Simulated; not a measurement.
VGe$_{2}$P$_{4}$:
```xyz
7
Lattice="3.5697 0.0000 0.0000 -1.7849 3.0915 0.0000 0.0000 0.0000 45.0000" Properties=species:S:1:pos:R:3 pbc="T T F"
P      0.0000     2.0610    17.7475
Ge     1.7849     1.0305    18.8353
P      1.7849     1.0305    21.1779
V      0.0000     0.0000    22.5000
P      1.7849     1.0305    23.8221
Ge     1.7849     1.0305    26.1647
P      0.0000     2.0610    27.2525
```
The run is spin-polarised; directions of the spins, atom by atom: 0 0 0 ↑ 0 0 0.
Free-standing layer in the xy plane with vacuum along z and no interaction between images.

Relaxed with PBE.

Q: All from DFT-PBE with PAW potentials, unless another level is named. Give the electronic character.

A: borderline, a ferromagnet with almost no gap. On a 24 × 24 k-mesh about 0.05 eV separates filled from empty states, about as much as the smearing width (0.05 eV), so this run doesn't settle whether it is a metal or a narrow-gap semiconductor.

Q: Predict the work function.

A: 5.34 eV.

Space group P-6m2 (MA2Z4 (prismatic core, outer Z over the empty site)-type). The layer was typed in or built on a layer type; whether it exists free-standing was not checked. The cell was relaxed with PBE under the symmetry of its start; its stability against distortions is not shown here. Spin order of the final state: ferromagnetic, the only order run, not a proven ground state. The cell computed holds one magnetic atom, so no antiferromagnetic order was within reach.

Potentials: the later of the program's two PAW sets.
